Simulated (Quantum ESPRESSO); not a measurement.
Space group Fm-3m (No. 225); a = b = c = 8.089 Å, α = β = γ = 90.00°

```json
[
 {"atom": "K", "site": "8c", "symmetry": "-43m", "x": "0.2500", "y": "0.2500", "z": "0.2500"},
 {"atom": "Te", "site": "4a", "symmetry": "m-3m", "x": "0.0000", "y": "0.0000", "z": "0.0000"}
]
```
(The calculation used a cell of 3 atoms; values per cell refer to that cell.)

Cell and atoms were relaxed with PBEsol from Materials Project entry mp-1747, within its symmetry.

Q: What does norm-conserving PBE (stringent potentials; Quantum ESPRESSO, 107 Ry, scalar-relativistic) give for the electronic structure near the Fermi level?

A: The PBE gap is indirect, 2.26 eV, from 25 % of the way from K to Γ to Γ; the smallest direct gap is 2.33 eV. Another valence extremum on the path lies within 0.02 eV, too close to call. Without spin-orbit coupling, band edges of such heavy elements can be off by tenths of an eV.
